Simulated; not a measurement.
Q: Free-standing sheets of Mo2CCl2, M2XT2 MXene (fcc sites)-type layer and BrGe, capped honeycomb (chair)-type layer are relaxed with plane-wave PAW r²SCAN+D4, and their levels computed with HSE06. Aligned at the vacuum level, what band offsets and what type of junction result?

A: Mo2CCl2: VBM -4.83, CBM -4.14 eV; BrGe: VBM -6.16, CBM -5.29 eV. Valence offset 1.32 eV (Mo2CCl2 higher), conduction offset 1.15 eV (BrGe lower): type III (broken gap).

Mismatch of the primitive lattice constants: 3.349 against 4.110 Å, 18.5 %.

Natural alignment of Kohn–Sham levels: no interface dipole, strain or quasiparticle shift.

All cells were relaxed under the symmetry of their starts (and spin orders); stability against distortions was not tested throughout. Rows with no word on spin ran without spin polarisation. Scalar-relativistic: spin–orbit coupling is off unless named, which matters more the heavier the elements. Constructed layers (a layer type filled with these elements): Mo2CCl2, M2XT2 MXene (fcc sites)-type layer; BrGe, capped honeycomb (chair)-type layer.

Potentials: the later of the program's two PAW sets.
